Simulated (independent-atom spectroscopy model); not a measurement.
## Photoelectron survey of CrAgSe₂

Material: CrAgSe₂, density 6.352 g/cm³ (from a cell in the Crystallography Open Database). Simulated without chemical shifts from Dirac-Slater cross sections, dipole angular factors and TPP-2M paths; analyser transmission is flat. The TPP-2M gap parameter is set to 0, which shortens the paths if the solid is an insulator. Listed are full shells bound by more than 14 eV, with kinetic energy above 150 eV and area above 1 % of the strongest (a doublet is listed only if both partners pass the cuts on binding and kinetic energy, and then whole if its stronger partner passes 1 %); Auger lines and the 2s levels of N, O and F are left out, and shallow levels are bands in real solids.

Conditions: photon energy 1486.7 eV, 45° between source and analyser.

| binding energy (eV) | assignment | relative intensity |
| --- | --- | --- |
| 42.2 | Cr 3p | 13.1 |
| 54.6 | Se 3d5/2 | 31.6 |
| 55.5 | Se 3d3/2 | 21.6 |
| 58.3 | Ag 4p3/2 | 14.5 |
| 63.7 | Ag 4p1/2 | 7.5 |
| 74.1 | Cr 3s | 6.0 |
| 97.0 | Ag 4s | 6.4 |
| 160.7 | Se 3p3/2 | 61.2 |
| 166.5 | Se 3p1/2 | 31.8 |
| 229.6 | Se 3s | 26.5 |
| 368.3 | Ag 3d5/2 | 100.0 |
| 374.0 | Ag 3d3/2 | 68.6 |
| 573.0 | Ag 3p3/2 | 63.0 |
| 574.1 | Cr 2p3/2 | 60.0 |
| 583.8 | Cr 2p1/2 | 30.9 |
| 603.8 | Ag 3p1/2 | 30.7 |
| 696.0 | Cr 2s | 26.0 |
| 719.0 | Ag 3s | 19.2 |

Q: How do the shares of the listed intensity compare with the atomic fractions?

A: Ag: 50.1 % of the intensity, 25.0 % of the atoms; Se: 27.9 % of the intensity, 50.0 % of the atoms; Cr: 22.0 % of the intensity, 25.0 % of the atoms. Subshell cross sections and mean free paths differ from peak to peak.
